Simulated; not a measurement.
H4IN:
```yaml
crystal:
  lattice:
    - [-2.62225, 3.60829, 2.49585]
    - [2.62225, -3.60829, 2.49585]
    - [2.62225, 3.60829, -2.49585]
  atoms:
    - { symbol: H, position: [0.87045, 0.03025, 0.15980] }
    - { symbol: H, position: [0.87045, 0.71065, 0.84020] }
    - { symbol: H, position: [0.22374, 0.10670, 0.11704] }
    - { symbol: H, position: [0.98966, 0.10670, 0.88296] }
    - { symbol: I, position: [0.50525, 0.00525, 0.50000] }
    - { symbol: N, position: [0.99145, 0.99145, 0.00000] }
```

Relaxed with r²SCAN+D4.

Task: Give charges and volumes of the independent atoms from Bader basins, r²SCAN+D4 in a plane-wave PAW code.

Result: 

```csv
atom,Bader charge (e),Bader volume (Å³)
H1,+0.47,3.4
H3,+0.47,3.8
I5,-0.75,61.4
N6,-1.15,16.4
```

Space group Imm2. The first step of the workflow began from a Materials Project structure, measured or hypothetical; the Crystallography Open Database copy checked does not list it. Its standing as an ambient phase is unchecked. The r²SCAN+D4 relaxation kept the symmetry of its start. At this level the phase is dynamically unstable (imaginary phonons). Scalar-relativistic: spin–orbit coupling is off unless named, which matters more the heavier the elements.

Potentials: the later of the program's two PAW sets.
